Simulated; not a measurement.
Data:

BaHfO3 (cubic perovskite, Pm-3m), a = b = c = 4.158 Å, α = β = γ = 90.00°.

This is the PBEsol-relaxed structure.

Q: All from PBEsol (plane waves, PAW), unless another level is named. Predict the Born charges (a third of the trace).

A: Ba +2.77, Hf +5.85, O -2.87 e.

Q: And the electronic dielectric constant ε∞ (DFPT)?

A: 4.76.

The cell was relaxed with PBEsol under the symmetry of its start. No spin polarisation was allowed. Scalar-relativistic: spin–orbit coupling is off unless named, which matters more the heavier the elements.

Potentials: the later of the program's two PAW sets.
